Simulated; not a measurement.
Molecular dynamics on a 1×1×1 supercell (4 atoms) of TlI (Cmcm), relaxed with r2SCAN+rVV10. Forces come from r2SCAN: Langevin thermostat and barostat (NPT), 600 K, steps of 1 fs. Spin polarisation is off, nuclei are classical, and the run is far too short for thermal averages.

```yaml
crystal:
  lattice:
    - [2.2872052395, -6.4211158992, 0.0]
    - [2.2872052395, 6.4211158992, 0.0]
    - [0.0, 0.0, 5.2016215219]
  atoms:
    - { symbol: Tl, position: [0.6039909166, 0.3960090834, 0.25] }
    - { symbol: Tl, position: [0.3960090834, 0.6039909166, 0.75] }
    - { symbol: I, position: [0.8624956118, 0.1375043882, 0.25] }
    - { symbol: I, position: [0.1375043882, 0.8624956118, 0.75] }
kpoints:
  mp_grid: { grid: [4, 4, 4] }
hamiltonian:
  xc: r2scan
scf:
  occupations: { method: fermi_dirac, width: 0.052 }
md:
  ensemble: npt_langevin
  temperature: 600
  timestep: 1.0
  n_steps: 20
  initial_velocities: maxwell_boltzmann
  seed: 6953
```

Command: `dft run input.yaml --threads 4 --pin off --max-ram 3686MiB --backend cpu --events-out ev --progress --plain --runs-dir out`.

Question: It ran on 4 threads of Arm Neoverse V1, with other jobs on the host, load about 1.0 per core. About how long did it take, and how much host memory at the peak?

Answer: About 3.3 min, with a peak of 1.1 GiB.

| step | t (fs) | T (K) | free energy F from step 0 (meV/atom) | kinetic energy (meV/atom) | pressure (GPa) | volume (Å³/atom) | largest force (eV/Å) |
| --- | --- | --- | --- | --- | --- | --- | --- |
| 0 | 0 | 450 | 0.0 | 58.2 | 1.03 | 38.20 | 0.01 |
| 1 | 1 | 460 | 0.1 | 59.4 | 1.05 | 38.19 | 0.01 |
| 2 | 2 | 469 | 0.2 | 60.6 | 1.07 | 38.17 | 0.01 |
| 3 | 3 | 415 | 0.3 | 53.6 | 1.06 | 38.15 | 0.01 |
| 4 | 4 | 370 | 0.3 | 47.9 | 1.05 | 38.16 | 0.02 |
| 5 | 5 | 334 | 0.1 | 43.2 | 1.01 | 38.20 | 0.02 |
| 6 | 6 | 272 | -0.2 | 35.1 | 0.96 | 38.26 | 0.02 |
| 7 | 7 | 276 | -0.5 | 35.7 | 0.93 | 38.32 | 0.03 |
| 8 | 8 | 274 | -0.9 | 35.4 | 0.89 | 38.39 | 0.03 |
| 9 | 9 | 271 | -1.2 | 35.0 | 0.85 | 38.47 | 0.03 |
| 10 | 10 | 282 | -1.4 | 36.4 | 0.82 | 38.53 | 0.04 |
| 11 | 11 | 320 | -1.7 | 41.4 | 0.79 | 38.61 | 0.04 |
| 12 | 12 | 349 | -2.0 | 45.1 | 0.75 | 38.70 | 0.04 |
| 13 | 13 | 332 | -2.3 | 42.9 | 0.70 | 38.80 | 0.05 |
| 14 | 14 | 335 | -2.6 | 43.3 | 0.65 | 38.89 | 0.05 |
| 15 | 15 | 312 | -2.9 | 40.3 | 0.59 | 38.99 | 0.05 |
| 16 | 16 | 357 | -3.0 | 46.1 | 0.57 | 39.07 | 0.06 |
| 17 | 17 | 302 | -3.1 | 39.0 | 0.52 | 39.14 | 0.06 |
| 18 | 18 | 312 | -3.3 | 40.3 | 0.49 | 39.21 | 0.06 |
| 19 | 19 | 337 | -3.4 | 43.6 | 0.47 | 39.28 | 0.07 |
| 20 | 20 | 339 | -3.4 | 43.8 | 0.43 | 39.36 | 0.07 |

The temperature starts at 450 K, is lowest at step 9 (271 K, 9 fs) and ends at 339 K. The first value is 3/4 of the setting, since velocities are drawn without the motion of the centre of mass and T is counted over all atoms.

Positions (Å) and forces (eV/Å) at step 20:
```
cell (Å): 2.310 -6.485 0.000; 2.310 6.485 0.000; 0.000 0.000 5.254
Tl   2.317  -1.387   1.332     0.014  -0.013  -0.023
Tl   2.278   1.357   3.940     0.040   0.054   0.012
I    2.343  -4.720   1.323    -0.041   0.022  -0.013
I    2.334   4.754   3.933    -0.013  -0.063   0.023
```
